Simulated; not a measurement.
Mo2NO2:
```yaml
crystal:
  lattice:
    - [2.81265, 0.00000, 0.00000]
    - [-1.40632, 2.43582, 0.00000]
    - [0.00000, 0.00000, 37.00000]
  atoms:
    - { symbol: O, position: [0.33333, 0.66667, 0.42760] }
    - { symbol: Mo, position: [0.66667, 0.33333, 0.46080] }
    - { symbol: N, position: [0.00000, 0.00000, 0.50407] }
    - { symbol: Mo, position: [0.33333, 0.66667, 0.53973] }
    - { symbol: O, position: [0.00000, 0.00000, 0.57240] }
```
The layer is periodic in x and y and isolated along z. Its two faces differ, so each has its own work function; the one listed is that of the upper face (higher z), the smaller of the two.

In-plane strain on the r²SCAN+D4-relaxed layer, atoms relaxed; r²SCAN+D4 in a plane-wave PAW code. Strained cells keep their symmetry and size, so buckling under compression is not allowed; words on stability below refer to the unstrained layer.

| strain x / y (%) | ΔE (meV/atom) | tension xx (N/m) | tension yy (N/m) | thickness (Å) | work function (eV) |
|---|---|---|---|---|---|
| -2 / -2 | 16.2 | -10.06 | -10.06 | 5.45 | 6.52 |
| -1 / 0 | … | … | … | … | … |
| 0 / 0 | 0.0 | 0.00 | 0.00 | 5.36 | 6.34 |
| 1 / 0 | … | … | … | … | … |
| 2 / 2 | 14.1 | 7.51 | 7.51 | 5.25 | 6.19 |

### Question
Fill in the missing entries.

### Answer

- 1 / 0, ΔE (meV/atom): 1.3
- 1 / 0, tension xx (N/m): 3.06
- 1 / 0, tension yy (N/m): 1.14
- 1 / 0, thickness (Å): 5.33
- 1 / 0, work function (eV): 6.30
- -1 / 0, ΔE (meV/atom): 1.4
- -1 / 0, tension xx (N/m): -3.34
- -1 / 0, tension yy (N/m): -1.22
- -1 / 0, thickness (Å): 5.38
- -1 / 0, work function (eV): 6.38

Space group P3m1 (M2XT2 MXene (mixed sites)-type). The layer was typed in or built on a layer type; whether it exists free-standing was not checked. Symmetry was held in the r²SCAN+D4 relaxation; its stability against distortions is not shown here. The workflow began spin-polarised and lost its moments. No Hubbard U is applied.

Potentials: the later of the program's two PAW sets.
